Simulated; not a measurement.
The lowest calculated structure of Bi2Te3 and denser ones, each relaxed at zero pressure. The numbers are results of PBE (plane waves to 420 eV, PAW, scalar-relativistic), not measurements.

```csv
structure,E − E(first row) (eV/atom),V (Å³/atom)
"R-3m, hR5, AFLOW prototype A2B3_hR5_166_c_ac (C33, as in Bi2Te3)",0,36.62
"R-3m, hR5",0.25,34.18
"P4/mbm, tP10",0.22,33.39
"P4/mmm, tP5",0.35,33.19
```

### Question
Estimate from H = E + PV, with the volumes held at these values, the pressure at which each denser structure becomes favourable. Which of these comes first?

### Answer
The enthalpies cross at P = ΔE / (−ΔV); 1 eV/Å³ is 160.2 GPa.
- P4/mbm, tP10: 0.22 / (36.62 − 33.39) × 160.2 ≈ 11 GPa
- P4/mmm, tP5: 0.35 / (36.62 − 33.19) × 160.2 ≈ 16 GPa
- R-3m, hR5: 0.25 / (36.62 − 34.18) × 160.2 ≈ 16 GPa

First among these: P4/mbm, tP10, near 11 GPa. This leaves out the compression of both phases, so the common tangent of the full E(V) curves can lie elsewhere, the more so the higher the pressure. Spin-orbit coupling, which is strong in Bi and Te, is left out too, and PBE lacks the dispersion forces between the layers of the first row, so it makes that volume too large; both can shift these pressures.

Probably no minimum, since a slightly shaken restart fell lower: P4/mbm, tP10 (by 0.06 eV/atom, to Pc). Each run could gain symmetry but not lose that of its start, so entries can be saddle points. From databases, or of a type measured for this composition: R-3m, hR5, AFLOW prototype A2B3_hR5_166_c_ac (C33, as in Bi2Te3); the others are generated cells (P4/mbm placed on a structure type, P4/mmm drawn at random, the denser R-3m made from the first row's structure by swapping a Bi and a Te atom) that were not matched to a known phase here. Energies are at zero temperature and pressure, without zero-point motion. No spin polarisation in the result.
